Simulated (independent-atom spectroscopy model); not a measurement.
**ZnSnSb₂: electron backscattering and penetration**

Material: ZnSnSb₂, density 5.619 g/cm³ (from a DFT-relaxed cell). Simulated by single-scattering Monte Carlo in a thick homogeneous target (6000 tracks per energy, so values carry statistical noise): Dirac partial-wave elastic cross sections of free atoms and continuous slowing down by the Joy-Luo formula, without straggling or secondary electrons. Tracks are followed down to 3 % of the beam energy or 100 eV, whichever is larger.

Beam tilt 30° from the normal.

```
beam (keV)  backscatter coefficient  mean exit energy / beam energy  depth holding 99 % of tracks (nm)  median deposition depth (nm)  radius holding 90 % of exits (nm)
         2                     0.41                            0.72                                 54                            14                                 25
        15                     0.42                            0.76                               1000                           300                                560
        25                     0.45                            0.75                               2300                           680                               1300
```

Run: 0.98 s of CPU time on 1 thread of Intel(R) Xeon(R) Processor @ 2.60GHz (shared host), peak memory 0.87 GiB.
